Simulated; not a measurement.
## Property card for two-dimensional HfGeN$_{4}$Si

HfGeN4Si:
```xyz
7
Lattice="3.1052 0.0000 0.0000 -1.5526 2.6892 0.0000 0.0000 0.0000 40.0000" Properties=species:S:1:pos:R:3 pbc="T T F"
N      1.5526     0.8964    16.4573
Si     0.0000     0.0000    16.9206
N      0.0000     0.0000    18.6755
Hf     0.0000     1.7928    19.8800
N      1.5526     0.8964    21.0723
Ge     1.5526     0.8964    22.9454
N      0.0000     0.0000    23.5427
```
The layer is periodic in x and y and isolated along z.

Method: plane-wave PAW PBE. Lattice and atoms are relaxed at this level; other levels are named.

Structure:

* **In-plane lattice**: a = 3.105 Å
* **Distance between the outermost nuclei**: 7.09 Å

Electronic structure:

* **Band gap**: 1.28 eV (indirect)
* **Valence-band maximum**: at Γ
* **Conduction-band minimum**: at M
* **Ionisation potential (Kohn–Sham)**: 6.33 from the upper, 6.36 eV from the lower vacuum level
* **Electron affinity (Kohn–Sham)**: 5.05 from the upper, 5.08 eV from the lower vacuum level
* **Electron effective mass, in the valley at M**: 0.21 along x, 1.2 along y (mₑ)
* **Hole effective mass, in the valley at Γ**: band 1: 0.97 mₑ; band 2: 0.29 mₑ
* **Step of the vacuum level across the layer**: 0.03 eV

Space group P3m1 (Janus MA2Z4-type). The layer was typed in or built on a layer type; whether it exists free-standing was not checked. The PBE relaxation kept the symmetry of its start; its stability against distortions is not shown here. No spin polarisation was allowed. Spin–orbit coupling is left out wherever it is not named.

Potentials: the later of the program's two PAW sets.
